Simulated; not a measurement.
A starting guess for Sb:

```xyz
2
Lattice="2.1727 1.2544 3.7478 -2.1727 1.2544 3.7478 0.0000 -2.5088 3.7478" Properties=species:S:1:pos:R:3 pbc="T T T"
Sb     0.0000     0.0000     2.6197
Sb     0.0000     0.0000     8.6236
```

Question: What pressure and largest force component does DFT-r²SCAN+D4 with PAW potentials find here?

Answer: 0.1 GPa and 0.01 eV/Å.

Question: Cell and atoms are relaxed under the start's symmetry. What changes?

Answer: The volume grows by 0.8 % and the energy changes by -1 meV/atom; space group R-3m. Structure at the end of this first relaxation, on a coarse k-mesh:
```xyz
2
Lattice="2.1681 1.2517 3.7928 -2.1681 1.2517 3.7928 0.0000 -2.5035 3.7928" Properties=species:S:1:pos:R:3 pbc="T T T"
Sb     0.0000     0.0000     2.6444
Sb     0.0000     0.0000     8.7339
```

Symmetry was held in the r²SCAN+D4 relaxation. Spin–orbit coupling is left out wherever it is not named.

Potentials: the earlier of the program's two PAW sets. The files were generated under PBE; for other functionals the program regenerates the frozen cores, and for LDA and PBEsol the local potential too.
